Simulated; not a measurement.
A scan (energy against volume; even scaling of the relaxed cell, symmetry kept) gave these values. Calculation: PBEsol (plane waves to 420 eV, PAW, scalar-relativistic).

- Bulk modulus at fixed cell shape B₀ (third-order Birch-Murnaghan fit): 67.4 GPa
- Pressure derivative B₀′ (fit): 4.7
- Equilibrium volume of the fit: 22.82 Å³/atom

### Question
Of these crystals, all scanned alike, which one is it?
(A) LiTaO₃ (LiNbO3 type, space group R3c)
(B) PdF₄ (space group Fdd2)
(C) ZnSnO₃ (LiNbO3 type, space group R3c)
(D) Ge (space group P6_3/mmc)

### Answer
D, Ge (space group P6_3/mmc). The others have, for the bulk modulus at fixed cell shape: LiTaO3 125 GPa, ZnSnO3 185 GPa, PdF4 44.6 GPa

All were relaxed with their symmetry unable to fall. LiTaO3 is run without spin polarisation. PdF4 is run without spin polarisation and with no Hubbard U. Spin-orbit coupling is left out. This structure of Ge comes from the Materials Project and wasn't matched to a measured cell, so whether it has been observed is unchecked; the measured ambient cells at hand have space group No. 227. ZnSnO3 was placed on the LiNbO3 prototype; this phase is real, made at high pressure and kept on release to ambient pressure. With the shape held, the modulus is that of even scaling; a crystal free to change shape is softer.

(A scan under strain: stresses follow from slopes of the energy per volume, elastic moduli from its curvatures.)
